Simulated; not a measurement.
BAs (zinc blende, space group No. 216) under volume change, the unnamed program at the r²SCAN level (PAW), scaled uniformly.

```tsv
V (Å³/atom)	E − E(relaxed) (meV/atom)	P (GPa)	gap on the k-mesh (eV)
12.453	57.2	16.08	1.27
12.863	24.1	9.89	1.31
13.274	5.7	4.57	1.34
13.684	0.0	0.01	1.37
14.095	5.1	-3.91	1.40
14.505	19.6	-7.28	1.43
14.916	42.0	-10.17	1.46
```

Problem. What does a third-order Birch–Murnaghan fit give for V₀, B₀ and B′?

Solution. V₀ = 13.69 Å³/atom, B₀ = 141 GPa, B′ = 4.1.

Problem. How does the gap respond to pressure near equilibrium?

Solution. dE_g/d ln V ≈ 1.0 eV, so dE_g/dP = −(dE_g/d ln V)/B₀ ≈ -7.3 meV/GPa (for the gap sampled on this mesh).

Space group F-43m (zinc blende). The r²SCAN relaxation started from a rhombohedral cell of the α-GeTe type and ended in zinc blende, with a volume 18 % larger. Scalar-relativistic: spin–orbit coupling is off unless named, which matters more the heavier the elements.

Potentials: the later of the program's two PAW sets.
